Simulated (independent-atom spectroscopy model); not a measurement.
Calculated: angle-resolved photoelectron peak ratio of a uniform film on a substrate, with effective attenuation lengths from TPP-2M inelastic mean free paths (nominal band gaps) corrected for elastic scattering by the single-scattering albedo, Dirac-Hartree-Slater cross sections, magic-angle geometry in the dipole approximation. Angles are from the surface normal. Film Ga₂O₃ (5.84 g/cm³) on GaAs (5.32 g/cm³), photon energy 1253.6 eV, peaks O 1s (film) and As 3p3/2 (substrate).

Attenuation lengths: 1.20 nm for the film peak in the film, 1.73 nm for the substrate peak in the film and 1.98 nm in the substrate.

Question: The model is R = R∞·[1 − exp(−d/(L_f cos θ))]/exp(−d/(L_s cos θ)), with L_f and L_s the lengths of the film and substrate peaks in the film, and R∞ = 1.819 the ratio of the two bulk signals. How thick is the film?

```
emission angle (°)  film/substrate ratio
                 0                  22.6
                10                  23.6
                20                  26.8
                30                  33.9
                40                  50.1
                45                  66.3
                50                  95.2
                55                   154
```

Answer: d = 4.4 nm. At normal emission 1 − exp(−d/L_f) = 0.974 and exp(−d/L_s) = 0.0784, which gives R ≈ 22.6.
